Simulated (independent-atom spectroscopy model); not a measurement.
X-ray reflectivity of CeO₂ / Pt / La₂O₃ / GaAs

Model calculation of the specular X-ray reflectivity by Parratt recursion with Névot-Croce roughness and Henke factors; no beam divergence or background; θ is the grazing angle of incidence, not 2θ. Photon energy 8047.8 eV; layers from the top.

```csv
layer,density (g/cm³),thickness (nm),roughness of its top (nm)
CeO₂,6.35,1.8,0.5
Pt,19.58,13.5,0.29
La₂O₃,5.73,12.2,0.54
GaAs,5.32,substrate,0.65
```

| θ (°) | log₁₀ R |
| --- | --- |
| 0.09 | -0.02 |
| 0.13 | -0.03 |
| 0.17 | -0.04 |
| 0.21 | -0.05 |
| 0.25 | -0.06 |
| 0.29 | -0.07 |
| 0.33 | -0.08 |
| 0.37 | -0.10 |
| 0.41 | -0.12 |
| 0.45 | -0.15 |
| 0.49 | -0.19 |
| 0.53 | -0.27 |
| 0.57 | -0.46 |
| 0.61 | -0.96 |
| 0.65 | -1.49 |
| 0.69 | -1.26 |
| 0.73 | -1.28 |
| 0.77 | -1.56 |
| 0.81 | -2.19 |
| 0.85 | -3.10 |
| 0.89 | -2.33 |
| 0.93 | -2.10 |
| 0.97 | -2.12 |
| 1.01 | -2.32 |
| 1.05 | -2.70 |
| 1.09 | -3.46 |
| 1.13 | -4.55 |
| 1.17 | -3.24 |
| 1.21 | -2.90 |
| 1.25 | -2.82 |
| 1.29 | -2.89 |
| 1.33 | -3.09 |
| 1.37 | -3.45 |
| 1.41 | -4.20 |
| 1.45 | -4.63 |
| 1.49 | -3.69 |
| 1.53 | -3.34 |
| 1.57 | -3.23 |
| 1.61 | -3.28 |
| 1.65 | -3.47 |
| 1.69 | -3.83 |
| 1.73 | -4.28 |
| 1.77 | -4.17 |
| 1.81 | -3.80 |
| 1.85 | -3.59 |
| 1.89 | -3.54 |
| 1.93 | -3.63 |
| 1.97 | -3.84 |
| 2.01 | -4.14 |
| 2.05 | -4.33 |
| 2.09 | -4.19 |
| 2.13 | -4.00 |
| 2.17 | -3.90 |
| 2.21 | -3.91 |
| 2.25 | -4.02 |
| 2.29 | -4.23 |
| 2.33 | -4.46 |
| 2.37 | -4.54 |
| 2.41 | -4.44 |
| 2.45 | -4.33 |

The reflectivity stays below one half from 0.57° on. Away from its ends the grid shows 7 minima deeper than 0.02 in log₁₀ R, and log₁₀ R is -4.3 at 2.45°.
